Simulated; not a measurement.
Input file for the program:

Input:
```yaml
crystal:
  lattice:
    - [3.7516296489, 0.0, 0.0]
    - [-1.8758148245, 3.2490065816, 0.0]
    - [0.0, 0.0, 6.4830753071]
  atoms:
    - { symbol: Pt, position: [0.0, 0.0, 0.0] }
    - { symbol: Se, position: [0.3333333333, 0.6666666667, 0.2015458909] }
    - { symbol: Se, position: [0.6666666667, 0.3333333333, 0.7984541091] }
kpoints:
  mp_grid: { grid: [9, 9, 5] }
  band_path:
    path:
      - [[0.0, 0.0, 0.0], [0.5, 0.0, 0.0], [0.3333333333, 0.3333333333, 0.0], [0.0, 0.0, 0.0], [0.0, 0.0, 0.5], [0.5, 0.0, 0.5], [0.3333333333, 0.3333333333, 0.5], [0.0, 0.0, 0.5]]  # Γ-M-K-Γ-A-L-H-A
      - [[0.5, 0.0, 0.5], [0.5, 0.0, 0.0]]  # L-M
      - [[0.3333333333, 0.3333333333, 0.5], [0.3333333333, 0.3333333333, 0.0]]  # H-K
      - [VBM, CBM]
    npoints: 12
basis: { xc_grid: 2 }
hamiltonian:
  xc: pbe
  pseudopotentials: { kind: paw }
scf:
  n_extra_bands: 8
  convergence: { dr2_threshold: 0.0000000001 }
  occupations: { method: fixed }
checkpoint: { write: static.run }
output:
  forces: true
  stress: true
  eigenvalues: true
  cutoff_correction: 700 eV
  dos:
    e_range: [-15.0, 12.0]
    de: 0.05
    nscf_kmesh: { grid: [13, 13, 7] }
    projected: { site_lists: { cell: [Pt, Se] } }
```

Output (shortened):

```
Pseudopotential: Pt, paw, valence charge 18
Pseudopotential: Se, paw, valence charge 16
Functional definition: PBE
Crystal: 3 atoms, lattice volume = 79.023 Å³
Basis set: ecut = 420 eV, 1581 PW (Γ), exchange–correlation on 54×54×90 points (8 copies of the dense FFT grid, shifted against one another)
Bands: 33, of which v1, the nominal top of the filled ones, is band 25 counted from 1 (24 counted from 0)
Symmetry: 12 space group operations
Space group: P-3m1 (ITA 164), of the structure as read, at distance tolerance 4.3e-5 Å
k-points: 50 of 405
SCF iter   1: F=—  HF=-23462.368670 eV  |F-HF|=—  |Δ(HF+E_count)|=         —  Δρ=2.21e-3  dr2=2.59e-3  ethr=1.77e-3  ⟨swp⟩=4.1  Hψ=5585  notcnv=0  defer=294
preconditioner: auto → Resta (q_TF=auto, 2.528 Å⁻¹)
SCF iter   2: F=—  HF=-23462.369422 eV  |F-HF|=—  |Δ(HF+E_count)|=   7.52e-4  Δρ=1.01e-3  dr2=9.31e-4  ethr=5.18e-6  ⟨swp⟩=2.0  Hψ=2700  notcnv=0  defer=300
SCF iter   3: F=—  HF=-23462.369578 eV  |F-HF|=—  |Δ(HF+E_count)|=   1.56e-4  Δρ=5.85e-4  dr2=2.12e-4  ethr=1.86e-6  ⟨swp⟩=2.0  Hψ=1873  notcnv=0  defer=300
SCF iter   4: F=—  HF=-23462.369658 eV  |F-HF|=—  |Δ(HF+E_count)|=   8.01e-5  Δρ=9.38e-5  dr2=7.68e-6  ethr=4.24e-7  ⟨swp⟩=2.0  Hψ=2113  notcnv=0  defer=300
SCF iter   5: F=—  HF=-23462.369629 eV  |F-HF|=—  |Δ(HF+E_count)|=   2.85e-5  Δρ=3.09e-5  dr2=1.69e-6  ethr=1.54e-8  ⟨swp⟩=2.0  Hψ=2055  notcnv=0  defer=160
SCF iter   6: F=—  HF=-23462.369632 eV  |F-HF|=—  |Δ(HF+E_count)|=   2.80e-6  Δρ=1.21e-5  dr2=1.96e-7  ethr=3.38e-9  ⟨swp⟩=2.0  Hψ=2025  notcnv=0  defer=145
SCF iter   7: F=—  HF=-23462.369632 eV  |F-HF|=—  |Δ(HF+E_count)|=   2.04e-7  Δρ=3.31e-6  dr2=1.12e-8  ethr=3.92e-10  ⟨swp⟩=2.0  Hψ=2555  notcnv=0  defer=145
SCF iter   8: F=—  HF=-23462.369632 eV  |F-HF|=—  |Δ(HF+E_count)|=   6.66e-9  Δρ=1.53e-6  dr2=1.41e-9  ethr=2.23e-11  ⟨swp⟩=2.0  Hψ=2555  notcnv=0  defer=145
SCF iter   9: F=-23462.369632 eV  HF=-23462.369632 eV  |F-HF|=1.89e-10  |Δ(HF+E_count)|=   6.86e-9  Δρ=2.53e-7  dr2=5.90e-11  ethr=1.00e-12  ⟨swp⟩=9.1  Hψ=9534  notcnv=0
SCF 1 converged in 9 iterations: F = -23462.369632 eV  dr2 = 5.90e-11
NSCF: frozen V_eff on 34 k-points
NSCF: frozen V_eff on 34 k-points
NSCF: frozen V_eff on 34 k-points
NSCF: frozen V_eff on 34 k-points
NSCF: frozen V_eff on 34 k-points
NSCF: frozen V_eff on 8 k-points
NSCF: frozen V_eff on 34 k-points
NSCF: frozen V_eff on 4 k-points
NSCF: frozen V_eff on 28 k-points
NSCF: frozen V_eff on 12 k-points
NSCF: frozen V_eff on 24 k-points
NSCF: frozen V_eff on 23 k-points
NSCF: frozen V_eff on 27 k-points
NSCF: frozen V_eff on 16 k-points
NSCF: frozen V_eff on 10 k-points
NSCF: frozen V_eff on 10 k-points
NSCF: frozen V_eff on 10 k-points
NSCF: frozen V_eff on 124 k-points
NSCF: frozen V_eff on 126 k-points
SCF converged after 9 iterations
Free energy (F): -23462.369632 eV
Harris-Foulkes:  -23462.369632 eV  (|F-HF|=1.89e-10)
Internal energy: -23462.369632 eV  (E = F + TS)
E sigma→0 (E₀):  -23462.369632 eV
Estimated correction to a cutoff of 700 eV: -0.004327 eV
Fermi energy:    8.333205 eV
--- Per-component energies (eV) ---
  E_band       = -1158.916952
  E_kinetic    = 872.298505
  E_local      = -9227.691164  (includes V_loc(G=0)·N_el)
  E_nonlocal   = -990.837991
  E_hartree    = 4269.258008
  E_xc         = -469.403857
  E_vxc        = -498.110742  (∫ρ·V_xc dr)
  E_paw        = -13277.750476  (= ΣΔE_a)
  E_vpaw       = 146.909458  (= ΣTr[D̂ρ^β])
  E_aug_tail   = -0.000994  (compensation charges beyond the density's cutoff)
  E_ewald      = -4638.241663
  E_smearing   =  0.000000  (= −TS)
  E_closure    =  0.000000  (closes the sum)
  Σ components = -23462.369632   (vs F -23462.369632, Δ=0.00e0)
  [band-id]    e_kinetic+e_local+e_nonlocal+2·e_hartree+e_vxc+e_vpaw+e_augmentation_tail = -1158.916911   (vs E_band -1158.916952, Δ=4.10e-5)
--- Forces (eV/Å), atoms counted from 1 ---
  atom   1  Pt     0.00000000     0.00000000     0.00000000
  atom   2  Se     0.00000000     0.00000000     0.00062224
  atom   3  Se     0.00000000     0.00000000    -0.00062224
  max |Σ_I F_I| component: 2.31e-18 eV/Å
--- Stress (GPa, compression-positive) ---
        0.001105       0.000000       0.000000
        0.000000       0.001105       0.000000
        0.000000       0.000000       0.001542
  P = ⅓ Tr σ = 0.0013 GPa (0.013 kbar)
--- Band table (eV; the first three rows and the last of 50) ---
  k-point 0: bands = ["-90.3488", "-44.5768", "-44.5768", "-44.5002", "-39.2975", "-39.2975", "-39.2959", "-39.2959", "-39.2643", "-39.2643", "-39.2616", "-39.2616", "-39.2504", "-39.2500", "-5.8990", "-4.0607", "2.8877", "3.0243", "3.0243", "5.2625", …
  k-point 1: bands = ["-90.3488", "-44.5768", "-44.5768", "-44.5002", "-39.2975", "-39.2975", "-39.2959", "-39.2959", "-39.2643", "-39.2643", "-39.2616", "-39.2616", "-39.2503", "-39.2500", "-5.8840", "-4.0938", "2.9992", "3.0251", "3.0251", "5.2621", …
  k-point 2: bands = ["-90.3488", "-44.5768", "-44.5768", "-44.5002", "-39.2975", "-39.2975", "-39.2959", "-39.2959", "-39.2643", "-39.2643", "-39.2616", "-39.2616", "-39.2503", "-39.2500", "-5.8587", "-4.1478", "3.0265", "3.0265", "3.1955", "5.2613", …
  k-point 49: bands = ["-90.3486", "-44.5832", "-44.5832", "-44.4995", "-39.2971", "-39.2967", "-39.2967", "-39.2957", "-39.2646", "-39.2627", "-39.2627", "-39.2619", "-39.2499", "-39.2499", "-4.2717", "-4.2717", "2.8787", "3.2580", "3.2580", "4.6762", …
```

Cost: roughly 40 core-seconds on shared cores.

The PBE relaxation kept the symmetry of its start. The run is not spin-polarised. The volume lies over 15 % above that of the usual cell of this phase: another minimum, or an error of the functional. A crystal of weakly bound layers computed without a dispersion correction: the cell and the soft elastic constants depend strongly on that. Spin–orbit coupling is left out wherever it is not named.

Potentials: the later of the program's two PAW sets.

The program is a plane-wave DFT code.
